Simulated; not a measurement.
One crystal and one scan (scan of one atom of the cell) at two levels, PBE (plane waves to 420 eV, PAW, scalar-relativistic) and r2SCAN (plane waves to 500 eV, PAW, scalar-relativistic), each from its own relaxed cell and on its own mesh. The cell shown is that of PBE.

ZrN (rock salt)

```xyz
2
Lattice="0.0000 2.2974 2.2974 2.2974 0.0000 2.2974 2.2974 2.2974 0.0000" Properties=species:S:1:pos:R:3 pbc="T T T"
N      0.0000     0.0000     0.0000
Zr     2.2974     2.2974     2.2974
```

In this cell atom 2 (Zr, nearest neighbour N at 2.297 Å; its periodic images, 3.2 Å or more away, move with it) is moved by s along Cartesian [110], unit vector (0.707, 0.707, 0.000); all other atoms and the cell stay fixed.

The energy includes the smearing's −TS. ZrN is run without spin polarisation. ZrN was relaxed with its symmetry unable to fall. With partly filled bands, energies and forces of such displacements shift with the k mesh and the smearing. Percentages come from the unrounded values. Both scans cover s from -0.460 to 0.460 Å.

Results of PBE:

```
Item                                                                                                                      Result
----------------------------------------------------------------  --------------------------------------------------------------
Lattice constant a (Å)                                                                                                     4.595
Energy at s = 0.460 Å (meV/cell)                                                                                            1027
Force along the line at s = -0.460 Å (eV/Å)                                                                                4.110
Force constant k = d²E/ds² at s = 0 (finite differences) (eV/Å²)                                                           10.03
Zone-centre optical wavenumber from k (cm⁻¹)                                                                                 474
Symmetry of the curve                                                                              even: the same for both signs
Shape of the curve                                                a single well with its minimum at or next to zero displacement
```

Estimate the r2SCAN values.


```tsv
quantity	r2SCAN	PBE − r2SCAN
Lattice constant a (Å)	4.586	+0.009 (+0.2 %)
Energy at s = 0.460 Å (meV/cell)	1075	-48 (-4.4 %)
Force along the line at s = -0.460 Å (eV/Å)	4.291	-0.181 (-4.2 %)
Force constant k = d²E/ds² at s = 0 (finite differences) (eV/Å²)	10.49	-0.46 (-4.3 %)
Zone-centre optical wavenumber from k (cm⁻¹)	485	-11 (-2.2 %)
```

PBE gives the lower value for: energy at s = 0.460 Å; force along the line at s = -0.460 Å; force constant k = d²E/ds² at s = 0; zone-centre optical wavenumber from k. They agree on: lattice constant a (within 0.2 %). Both give the same symmetry of the curve: even: the same for both signs.

(A displaced cell: forces are minus the slopes of the energy, force constants its curvatures, and phonons follow from these.)
